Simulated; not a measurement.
HfS₂:
```
HfS2
1.0
    3.63732     0.00000     0.00000
   -1.81866     3.15001     0.00000
    0.00000     0.00000     5.96348
Hf S
1 2
Direct
  0.00000   0.00000   0.00000
  0.33333   0.66667   0.24053
  0.66667   0.33333   0.75947
```

Relaxed with r²SCAN+D4.

Give the optical modes at the zone centre with their infrared activity from DFPT, the unnamed program at the r²SCAN+D4 level (PAW).

Transverse frequencies, without the LO–TO term; a row sums one degenerate level.

```json
[
 {"ω (cm⁻¹)": "156", "degeneracy": "2", "IR ((D/Å)²/amu)": "41.27", "activity": "IR", "symmetry": "Eu"},
 {"ω (cm⁻¹)": "264", "degeneracy": "2", "IR ((D/Å)²/amu)": "0.00", "activity": "IR-inactive", "symmetry": "Eg"},
 {"ω (cm⁻¹)": "309", "degeneracy": "1", "IR ((D/Å)²/amu)": "1.71", "activity": "IR", "symmetry": "A2u"},
 {"ω (cm⁻¹)": "333", "degeneracy": "1", "IR ((D/Å)²/amu)": "0.00", "activity": "IR-inactive", "symmetry": "A1g"}
]
```

How high does the top mode go among those that the LO–TO term moves?

314 cm⁻¹ for q along x, 314 cm⁻¹ for q along y, 328 cm⁻¹ for q along z.

Space group P-3m1 (CdI2 type). The cell was relaxed with r²SCAN+D4 under the symmetry of its start. The run is not spin-polarised. Scalar-relativistic: spin–orbit coupling is off unless named, which matters more the heavier the elements.

Potentials: the later of the program's two PAW sets.
